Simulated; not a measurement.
**A trial form of Ca₂TiO₄**

Level of theory: DFT PBE, scalar-relativistic, plane waves, PAW. Cutoff 420 eV, Gaussian smearing, Γ-centred meshes. Cell and atoms relax first on a coarse mesh, the cell is then made exact in the group found at 0.06 to 0.08 Å, and last on a converged mesh; the steps can't lower the symmetry of their start. Collinear spin, starting moments Ti 1.0 (×2) μB; the moments died out early, so the last step has no spin.

The guess for Ca₂TiO₄ was proposed by analogy with related compounds (Cmce, No. 64). Its size is a guess.

```xyz
14
Lattice="6.2000 -2.7100 0.0000 6.2000 2.7100 0.0000 0.0000 0.0000 5.4200" Properties=species:S:1:pos:R:3 pbc="T T T"
Ca    1.7980    0.0000    2.7100
Ca    7.9980    0.0000    0.0000
Ca    4.4020    0.0000    0.0000
Ca   10.6020    0.0000    2.7100
Ti    6.2000    0.0000    2.7100
Ti    0.0000    0.0000    0.0000
O     6.2000    1.5176    1.5176
O     6.2000    1.1924    4.2276
O     6.2000   -1.1924    1.1924
O     6.2000   -1.5176    3.9024
O     1.9964    0.0000    0.0000
O     8.1964    0.0000    2.7100
O     4.2036    0.0000    2.7100
O    10.4036    0.0000    0.0000
```

Formation energies are uncorrected and refer to the elements' standard structures at the same level (O₂ as a molecule).

Question: Which structure results?

Answer: The symmetry stays Cmce (No. 64). The volume per atom shrinks by 3.3 %, from 13.0 to 12.6 Å³. The shortest distance goes from 1.93 Å (Ti–O) to 1.94 Å (Ti–O). Conventional cell: a = 12.255 Å, b = 5.361 Å, c = 5.362 Å. Ca is surrounded by 3 O at 2.29–2.37 Å, 4 O at 2.69 Å, 2 O at 2.95 Å and 4 Ti at 3.25 Å; Ti is surrounded by 6 O at 1.94–2.00 Å and 8 Ca at 3.25 Å; O on a site of symmetry m is surrounded by 2 Ti at 1.94 Å and 2 Ca at 2.37 Å; O on a site of symmetry 2 has 1 Ti at 2.00 Å and 1 Ca at 2.29 Å.

```
Ca Ti O
1.0
     6.12725   -2.68074    0.00000
     6.12725    2.68074    0.00000
     0.00000    0.00000    5.36248
Ca Ti O
4 2 8
Direct
  0.15009 0.15009 0.50000
  0.65009 0.65009 0.00000
  0.34991 0.34991 0.00000
  0.84991 0.84991 0.50000
  0.50000 0.50000 0.50000
  0.00000 0.00000 0.00000
  0.19671 0.80329 0.30337
  0.30329 0.69671 0.80337
  0.69671 0.30329 0.19663
  0.80329 0.19671 0.69663
  0.16319 0.16319 0.00000
  0.66319 0.66319 0.50000
  0.33681 0.33681 0.50000
  0.83681 0.83681 0.00000
```

Question: Give its energy and gap.

Answer:

* Energy over the elements: −3.065 eV/atom
* Gap on the 6×6×6 mesh of the 14-atom cell: 2.39 eV

The last run used Gaussian smearing of 0.02 eV. Kohn–Sham gaps at this level usually fall short of measured ones. Symmetry constrained the relaxation, so the result can be a saddle point. Another cell of the same search, in Pba2, lies 14 meV/atom lower, so this cell isn't the stable form at this level.

Timing: 3 of the runs behind this (PBE cell relaxation; inputs of 14 atoms) took 57 s to 3 min of wall time each, on one thread of Intel Xeon 6975P-C (Granite Rapids). Launch command: `dft run input.yaml --threads 1 --pin off --max-ram 2560MiB --backend cpu --events-out ev --progress --plain --runs-dir out`. The hosts were shared, and the program was a development build.
